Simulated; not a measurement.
CeHg2:
```yaml
crystal:
  lattice:
    - [4.97931, 0.00000, 0.00000]
    - [-2.48965, 4.31221, 0.00000]
    - [0.00000, 0.00000, 3.29331]
  atoms:
    - { symbol: Ce, position: [0.00000, 0.00000, 0.00000], spin: 1.2 }
    - { symbol: Hg, position: [0.33333, 0.66667, 0.50000] }
    - { symbol: Hg, position: [0.66667, 0.33333, 0.50000] }
```

Relaxed with PBEsol.

### Question
Map the valence electron density (e/Å³), cut off at 2 on the plane through (0.000, 0.000, 0.000) spanned by u = [0, 0, 1] and v = [1, -1, 0] in lattice vectors, from plane-wave PAW PBEsol.

### Answer
x is the fraction of u, y of v (the angle between them is 90°; rows are the nearest grid lines); atoms in the plane: Ce at (0.00, 0.00), Hg at (0.50, 0.33), Hg at (0.50, 0.67).
```
y \ x   0.000  0.0625  0.188  0.250  0.375  0.438  0.562  0.625  0.750  0.812  0.938   1.00
------  -----  ------  -----  -----  -----  -----  -----  -----  -----  -----  -----  -----
1.00    0.000   0.000   2.00   1.76  0.385  0.223  0.223  0.385   1.76   2.00  0.000  0.000
0.925    2.00    2.00   1.27  0.691  0.208  0.149  0.149  0.208  0.691   1.27   2.00   2.00
0.850   0.244   0.233  0.178  0.161  0.155  0.159  0.159  0.155  0.161  0.178  0.233  0.244
0.775   0.103   0.112  0.205  0.317  0.738   1.00   1.00  0.738  0.317  0.205  0.112  0.103
0.700   0.147   0.175  0.579   1.58   2.00   2.00   2.00   2.00   1.58  0.579  0.175  0.147
0.625   0.142   0.168  0.529   1.35   2.00   2.00   2.00   2.00   1.35  0.529  0.168  0.142
0.550   0.089   0.099  0.175  0.257  0.550  0.702  0.702  0.550  0.257  0.175  0.099  0.089
0.450   0.089   0.099  0.175  0.257  0.550  0.702  0.702  0.550  0.257  0.175  0.099  0.089
0.375   0.142   0.168  0.529   1.35   2.00   2.00   2.00   2.00   1.35  0.529  0.168  0.142
0.300   0.147   0.175  0.579   1.58   2.00   2.00   2.00   2.00   1.58  0.579  0.175  0.147
0.225   0.103   0.112  0.205  0.317  0.738   1.00   1.00  0.738  0.317  0.205  0.112  0.103
0.150   0.244   0.233  0.178  0.161  0.155  0.159  0.159  0.155  0.161  0.178  0.233  0.244
0.0750   2.00    2.00   1.27  0.691  0.208  0.149  0.149  0.208  0.691   1.27   2.00   2.00
0.000   0.000   0.000   2.00   1.76  0.385  0.223  0.223  0.385   1.76   2.00  0.000  0.000
```

The density is the valence pseudo-density with augmentation charge, so density and ELF within about 1 Å of a nucleus are not all-electron values. At and next to the Ce nucleus it is negative, which the map shows as 0.000; the true density does not vanish there.

Space group P6/mmm. The workflow started from an entry of the Crystallography Open Database (COD). Its standing as an ambient phase is unchecked. The cell was relaxed with PBEsol under the symmetry of its start; its stability against distortions is not shown here. Magnetic state: ferromagnetic, the only order run, not a proven ground state. The cell computed holds one magnetic atom, so no antiferromagnetic order was within reach. Caveat: open 4f shells can settle in a state that is not the lowest. No Hubbard U is applied. Spin–orbit coupling is left out wherever it is not named.

Potentials: the later of the program's two PAW sets.
